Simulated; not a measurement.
Data:

B2O:
```xyz
6
Lattice="2.5636 0.0000 0.0000 -1.2818 2.2202 0.0000 0.0000 0.0000 11.5349" Properties=species:S:1:pos:R:3 pbc="T T T"
B      0.0000     0.0000     4.8941
B      0.0000     0.0000     6.6408
B      1.2818     0.7401     0.2668
B      0.0000     1.4801    11.2682
O      1.2818     0.7401     4.3391
O      0.0000     1.4801     7.1958
```

This is the PBE-relaxed structure.

Question: All from PBE in a plane-wave PAW code, unless another level is named. Predict the electronic character.

Answer: metallic (no gap).

Question: Give the density of states at the Fermi level.

Answer: 0.17 states/eV per atom (mean over ±0.08 eV).

Question: What about the formation energy from the elements (no fitted shifts)?

Answer: -0.46 eV/atom.

Space group P-3m1. The workflow started from an entry of the Crystallography Open Database (COD). Its standing as an ambient phase is unchecked. The PBE relaxation kept the symmetry of its start; its stability against distortions is not shown here. The volume moved by 30 % from the start of the relaxation. A crystal of weakly bound layers computed without a dispersion correction: the cell and the soft elastic constants depend strongly on that. The references are the lowest solids computed at this level, not always the standard phases (solids in place of the gases).

Potentials: the later of the program's two PAW sets.
